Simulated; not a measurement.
SnGeSe2 in 6 trial structures

SnGeSe2 was placed in 6 structures, taken from a database of computed structures, borrowed from other compounds or built from prototypes, and relaxed with PBEsol and then r2SCAN+rVV10, symmetry kept. Energies are static, from a final single point; gaps are the least over its mesh and special points. Computed values for non-magnetic cells; some structures come from databases, others from prototypes and may be hypothetical.

| start | ends in | volume (Å³/atom) | energy, r2SCAN+rVV10 (meV/atom) | gap, r2SCAN+rVV10 (eV) | shaken (PBEsol) |
| --- | --- | --- | --- | --- | --- |
| LiGaO2 type (No. 166) | R-3m | 24.22 | 47 | 0.32 | undecided on its mesh |
| GaCuS2 type (No. 122) | I-42d | 25.60 | 266 | metal | falls 204 meV |
| database cell Pmc2_1 (8 atoms) | Pmc2_1 | 25.40 | 0 | 1.02 | returns (8 atoms) |
| AlCuO2 type (No. 166) | R-3m | 27.08 | 356 | metal | not tested |
| RbScO2 type (No. 194) | P6_3/mmc | 24.10 | 92 | metal | returns (8 atoms) |
| MgZrN2 type (No. 141) | I4_1/amd | 24.39 | 63 | 0.23 | falls 7 meV |

Energies count from the lowest cell; the last column tells what a randomly displaced small cell does when relaxed without symmetry, which tests only the distortions that fit it.

Of the symmetric cells the lowest is the one started from database cell Pmc2_1 (8 atoms), which ends in Pmc2_1 (No. 26), 47 meV an atom below the next (LiGaO2 type (No. 166)). With PBEsol some shaken cells land within 15 meV an atom of the lowest symmetric one. Other structures, not tried here, could lie lower.

The falls are PBEsol's, in meV an atom on the shaken cell's own mesh; a cell that falls isn't a minimum, and its place in the table may change once it distorts.

The cells in order of energy (the first three):
- database cell Pmc2_1 (8 atoms): Pmc2_1, 25.40 Å³ an atom. Around Sn lie 6 Se at 2.75–3.41 Å; around Ge lie 3 Se at 2.53–2.59 Å; around Se lie 1 Ge at 2.53 Å and 4 Sn at 2.75–3.39 Å; around Se lie 2 Ge at 2.59 Å and 2 Sn at 2.80–3.41 Å.
- LiGaO2 type (No. 166): R-3m, 24.22 Å³ an atom. Around Sn lie 6 Se at 2.96 Å; around Ge lie 6 Se at 2.83 Å; around Se lie 3 Ge at 2.83 Å and 3 Sn at 2.96 Å.
- MgZrN2 type (No. 141): I4_1/amd, 24.39 Å³ an atom. Sn has 6 Se at 2.90–2.98 Å; Ge has 6 Se at 2.81–2.90 Å; Se has 3 Ge at 2.81–2.90 Å and 3 Sn at 2.90–2.98 Å.

The lowest symmetric cell:
```xyz
8
Lattice="3.9552 0.0000 0.0000 0.0000 4.5740 0.0000 0.0000 0.0000 11.2336" Properties=species:S:1:pos:R:3 pbc="T T T"
Sn    1.9776    1.6544    4.3419
Sn    1.9776    2.9196    9.9588
Ge    0.0000    0.5769    7.0228
Ge    0.0000    3.9971    1.4059
Se    0.0000    1.0665    9.5032
Se    0.0000    3.5076    3.8864
Se    1.9776    1.0829    1.5994
Se    1.9776    3.4912    7.2162
```

No spin-orbit coupling is included; it can move band edges with weight on the heavy atoms by tenths of an eV.

Wall times with 4 to 8 atoms in the input: r2SCAN+rVV10 single point (6 runs), 12 to 69 s each; r2SCAN+rVV10 relaxation (6 runs), 23 s to 5 min each; PBEsol relaxation (11 runs), 9 s to 7.7 min each. They ran on 2 to 4 threads of various AMD EPYC, Arm Neoverse and Intel Xeon processors. Launch command of the longest: `dft run input.yaml --threads 2 --pin off --max-ram 2211MiB --backend cpu --events-out ev --progress --plain --runs-dir out`. The times give a sense of scale, and aren't a controlled comparison. The hosts were shared, and the program was a development build.
